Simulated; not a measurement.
## How much do the gradients of Ba₂BiSb₂ depend on the method?

Cell: a measured structure from the Crystallography Open Database (COD) whose atoms were relaxed with PBE, the cell held.

```
Ba Sb Bi
1.0
    -2.40130    3.84390    4.95000
     2.40130   -3.84390    4.95000
     2.40130    3.84390   -4.95000
Ba Sb Bi
2 2 1
Direct
  0.71856 0.21856 0.50000
  0.28144 0.78144 0.50000
  0.70394 0.50000 0.20394
  0.29606 0.50000 0.79606
  0.00000 0.00000 0.00000
```

Atoms are numbered from 1 in the order listed; like atoms form one site, named after its first atom.

First run. Computed with an electronic-structure code: DFT, PBE, plane waves and PAW, scalar-relativistic, 420 eV cutoff, Γ-centred 8×8×8 k-points, Fermi–Dirac smearing 0.05 eV.

```json
{"site": "Ba", "atom": "1", "V_zz (10²¹ V/m²)": "2.45", "η": "0.13"}
{"site": "Sb", "atom": "3", "V_zz (10²¹ V/m²)": "32.5", "η": "0.98"}
{"site": "Bi", "atom": "5", "V_zz (10²¹ V/m²)": "-109.8", "η": "0.26"}
```

Second run. The same atoms and settings, except that the functional is r2SCAN and the cutoff is 500 eV.

(1) Given the first result, estimate the second.

Results:

(1) 

| site | atom | V_zz | η | change of V_zz |
| --- | --- | --- | --- | --- |
| Ba | 1 | 2.93 | 0.03 | +0.48 |
| Sb | 3 | 34.9 | 0.96 | +2.38 |
| Bi | 5 | -125.4 | 0.28 | -15.54 |

The largest change of V_zz is on Bi, from -109.8 to -125.4. In per cent, |V_zz| changes by +19 on Ba, +7 on Sb, +14 on Bi (all sites that start above 2).

The run finds no gap above 0.1 eV (a metal, or nearly one), so the gradients can move by 10 % or more with the k-mesh. Spin–orbit coupling is left out, which by the program's warning shifts gradients at and beside heavy atoms such as Bi by some per cent, and by up to a factor of two. With these PAW files V_zz is typically within 2 to 3 % of all-electron values, but misses above 10 % occur on Sb.

Cost: of two timed runs behind this (inputs of 5 atoms), the shorter took 95 s of wall time and the longer 1.7 min, on one thread of Arm Neoverse V2. Launch command: `dft run input.yaml --threads 1 --pin off --max-ram 3072MiB --backend cpu --events-out ev --progress --plain --runs-dir out`. The hosts were shared, and the program was a development build.
